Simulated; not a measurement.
A run. Input:

Input:
```yaml
crystal:
  lattice:
    - [2.4556231318, 0.0, 0.0]
    - [-1.2278115659, 2.1266320143, 0.0]
    - [0.0, 0.0, 7.0792359407]
  atoms:
    - { symbol: C, position: [0.0, 0.0, 0.25] }
    - { symbol: C, position: [0.0, 0.0, 0.75] }
    - { symbol: C, position: [0.3333333333, 0.6666666667, 0.25] }
    - { symbol: C, position: [0.6666666667, 0.3333333333, 0.75] }
kpoints:
  mp_grid: { grid: [19, 19, 6] }
  band_path:
    path:
      - [[0.0, 0.0, 0.0], [0.5, 0.0, 0.0], [0.3333333333, 0.3333333333, 0.0], [0.0, 0.0, 0.0], [0.0, 0.0, 0.5], [0.5, 0.0, 0.5], [0.3333333333, 0.3333333333, 0.5], [0.0, 0.0, 0.5]]  # Γ-M-K-Γ-A-L-H-A
      - [[0.5, 0.0, 0.5], [0.5, 0.0, 0.0]]  # L-M
      - [[0.3333333333, 0.3333333333, 0.5], [0.3333333333, 0.3333333333, 0.0]]  # H-K
    npoints: 12
hamiltonian:
  xc: r2scan
  pseudopotentials: { paw: { folder: ./paw }, kind: paw }
scf:
  n_extra_bands: 8
  convergence: { dr2_threshold: 0.0000000001 }
  occupations: { method: gaussian, width: 0.05 }
checkpoint: { write: metal.run }
output:
  forces: true
  stress: true
  eigenvalues: true
  cutoff_correction: 700 eV
  dos:
    e_range: [-15.0, 12.0]
    de: 0.05
    nscf_kmesh: { grid: [29, 29, 9] }
    projected: { site_lists: { cell: [C] } }
```

Output (shortened):

```
Pseudopotential: C, paw, valence charge 4
Functional definition: r2SCAN
Crystal: 4 atoms, lattice volume = 36.969 Å³
Basis set: ecut = 500 eV, 955 PW (Γ), exchange–correlation on 72×72×216 points (64 copies of the dense FFT grid, shifted against one another)
Bands: 16, of which v1, the nominal top of the filled ones, is band 8 counted from 1 (7 counted from 0)
Symmetry: 24 space group operations
Space group: P63/mmc (ITA 194), of the structure as read, at distance tolerance 3.3e-5 Å
k-points: 160 of 2166
SCF iter   1: F=—  HF=-1008.369228 eV  |F-HF|=—  |Δ(HF+E_count)|=         —  Δρ=1.23e-1  dr2=4.72e0  dr2_τ=1.18e0  ethr=3.10e-3  ⟨swp⟩=6.2  Hψ=13787  notcnv=0  defer=21
preconditioner: auto → none
SCF iter   2: F=—  HF=-1006.714828 eV  |F-HF|=—  |Δ(HF+E_count)|=    1.65e0  Δρ=4.77e-2  dr2=4.77e-1  dr2_τ=1.38e-2  ethr=3.10e-3  ⟨swp⟩=2.9  Hψ=6341  notcnv=0  defer=443
SCF iter   3: F=—  HF=-1006.664079 eV  |F-HF|=—  |Δ(HF+E_count)|=   5.07e-2  Δρ=9.12e-3  dr2=9.74e-3  dr2_τ=1.19e-3  ethr=2.98e-3  ⟨swp⟩=3.0  Hψ=4988  notcnv=0  defer=428
SCF iter   4: F=—  HF=-1006.669499 eV  |F-HF|=—  |Δ(HF+E_count)|=   5.42e-3  Δρ=5.93e-4  dr2=9.32e-5  dr2_τ=1.74e-5  ethr=6.08e-5  ⟨swp⟩=2.4  Hψ=4114  notcnv=0  defer=421
SCF iter   5: F=—  HF=-1006.669514 eV  |F-HF|=—  |Δ(HF+E_count)|=   1.55e-5  Δρ=2.71e-4  dr2=2.02e-5  dr2_τ=3.38e-6  ethr=5.82e-7  ⟨swp⟩=2.1  Hψ=3404  notcnv=0  defer=421
SCF iter   6: F=—  HF=-1006.669511 eV  |F-HF|=—  |Δ(HF+E_count)|=   3.06e-6  Δρ=8.97e-5  dr2=1.07e-6  dr2_τ=1.48e-7  ethr=1.26e-7  ⟨swp⟩=2.7  Hψ=3565  notcnv=0  defer=421
SCF iter   7: F=—  HF=-1006.669513 eV  |F-HF|=—  |Δ(HF+E_count)|=   2.10e-6  Δρ=9.31e-6  dr2=1.39e-8  dr2_τ=1.04e-9  ethr=6.66e-9  ⟨swp⟩=2.6  Hψ=3625  notcnv=0  defer=421
SCF iter   8: F=—  HF=-1006.669513 eV  |F-HF|=—  |Δ(HF+E_count)|=   3.87e-9  Δρ=1.37e-6  dr2=2.89e-10  dr2_τ=5.75e-11  ethr=8.68e-11  ⟨swp⟩=2.4  Hψ=3395  notcnv=0  defer=421
SCF iter   9: F=-1006.669513 eV  HF=-1006.669513 eV  |F-HF|=2.73e-12  |Δ(HF+E_count)|=  1.10e-10  Δρ=2.25e-7  dr2=5.28e-12  dr2_τ=9.80e-13  ethr=1.00e-12  ⟨swp⟩=10.6  Hψ=13100  notcnv=0
SCF 1 converged in 9 iterations: F = -1006.669513 eV  dr2 = 5.28e-12
NSCF: frozen V_eff on 111 k-points
NSCF: frozen V_eff on 425 k-points
SCF converged after 9 iterations
Free energy (F): -1006.669513 eV
Harris-Foulkes:  -1006.669513 eV  (|F-HF|=2.73e-12)
Internal energy: -1006.669513 eV  (E = F + TS)
E sigma→0 (E₀):  -1006.669513 eV
Estimated correction to a cutoff of 700 eV: -0.005820 eV
Fermi energy:    6.504351 eV
--- Per-component energies (eV) ---
  E_band       = -52.923876
  E_kinetic    = 354.455072
  E_local      = -644.553842  (includes V_loc(G=0)·N_el)
  E_nonlocal   = 92.452831
  E_hartree    = 208.291458
  E_xc         = -184.720196
  E_vxc        = -254.568307  (∫ρ·V_xc dr)
  E_paw        = -406.582447  (= ΣΔE_a)
  E_vpaw       = -31.528012  (= ΣTr[D̂ρ^β])
  E_aug_tail   = 0.000003  (compensation charges beyond the density's cutoff)
  E_vtau       = 14.235440  (kinetic-family band-sum trace: ∫τ·v_τ [+ j·A + Jᵃ·Aᵃ] dr)
  E_ewald      = -425.913296
  E_core_change = -0.099096  (= ΣΔE_core)
  E_smearing   =  0.000000  (= −TS)
  E_closure    =  0.000000  (closes the sum)
  Σ components = -1006.669513   (vs F -1006.669513, Δ=0.00e0)
  [band-id]    e_kinetic+e_local+e_nonlocal+2·e_hartree+e_vxc+e_vpaw+e_augmentation_tail+e_vtau = -52.923899   (vs E_band -52.923876, Δ=-2.31e-5)
--- Forces (eV/Å), atoms counted from 1 ---
  atom   1  C      0.00000000     0.00000000     0.00000000
  atom   2  C      0.00000000     0.00000000     0.00000000
  atom   3  C      0.00000000     0.00000000     0.00000000
  atom   4  C      0.00000000     0.00000000     0.00000000
  max |Σ_I F_I| component: 3.70e-16 eV/Å
--- Stress (GPa, compression-positive) ---
        0.032827       0.000000       0.000000
        0.000000       0.032827       0.000000
        0.000000       0.000000      -0.024575
  P = ⅓ Tr σ = 0.0137 GPa (0.137 kbar)
--- Band table (eV; the first three rows and the last of 160) ---
  k-point 0: bands = ["-14.4854", "-14.2924", "-2.3853", "-0.8597", "3.2258", "3.2258", "3.2365", "3.2365", "10.4261", "15.2215", "15.2215", "15.2553", "15.2553", "16.2374", "18.9002", "19.0509"]
  k-point 1: bands = ["-14.4730", "-14.3059", "-2.2973", "-0.9811", "3.2265", "3.2265", "3.2358", "3.2358", "10.7223", "15.2237", "15.2237", "15.2530", "15.2530", "15.5960", "18.9083", "19.0382"]
  k-point 2: bands = ["-14.4387", "-14.3422", "-2.0490", "-1.2946", "3.2284", "3.2284", "3.2338", "3.2338", "11.5544", "14.2326", "15.2298", "15.2298", "15.2467", "15.2467", "18.9319", "19.0062"]
  k-point 159: bands = ["-7.5352", "-7.5352", "-6.6612", "-6.6612", "-4.5864", "-4.5864", "5.9104", "5.9104", "7.0182", "7.0182", "17.0994", "17.0994", "20.5538", "20.5538", "21.2957", "21.2957"]
```

Cost: roughly 40 core-seconds on shared cores.

Space group P6_3/mmc (graphite). Symmetry was held in the r²SCAN relaxation. A crystal of weakly bound layers computed without a dispersion correction: the cell and the soft elastic constants depend strongly on that.

Potentials: the earlier of the program's two PAW sets. The files were generated under PBE; for other functionals the program regenerates the frozen cores, and for LDA and PBEsol the local potential too.

The program is a plane-wave DFT code.
